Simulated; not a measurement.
HfGeSe in space group P4/nmm (No. 129; Hf on 2c, Ge on 2a, Se on 2c), DFT-PBE with PAW potentials, all energies at zero smearing, with the estimated change up to a 700 eV cutoff added, with one set of potentials and settings (totals compare only within such a set). Cell of 6 atoms (2 Hf, 2 Ge, 2 Se): -50978.134 eV.

```
element                reference phase  E (eV/atom)
-------  -----------------------------  -----------
Hf       P6_3/mmc, 2 atoms in the cell  -15722.2087
Ge          Fd-3m, 2 atoms in the cell   -4294.9907
Se         P3_121, 3 atoms in the cell   -5469.0896
```

Formation energy per atom, worked out: (-50978.134 − 2×(-15722.2087) − 2×(-4294.9907) − 2×(-5469.0896))/6 = -0.926 eV/atom (-89 kJ per mol of atoms), at 0 K, without zero-point energy or fitted corrections.

The first step of the workflow began from a Materials Project structure, measured or hypothetical; the Crystallography Open Database files this formula in space group No. 129, but the cells were not matched. Whether it is the stable phase at ambient conditions was not checked. The PBE relaxation kept the symmetry of its start; its stability against distortions is not shown here. The run is not spin-polarised. The references are the lowest solids computed at this level, not always the standard phases. Spin–orbit coupling is left out wherever it is not named.

Potentials: the earlier of the program's two PAW sets.
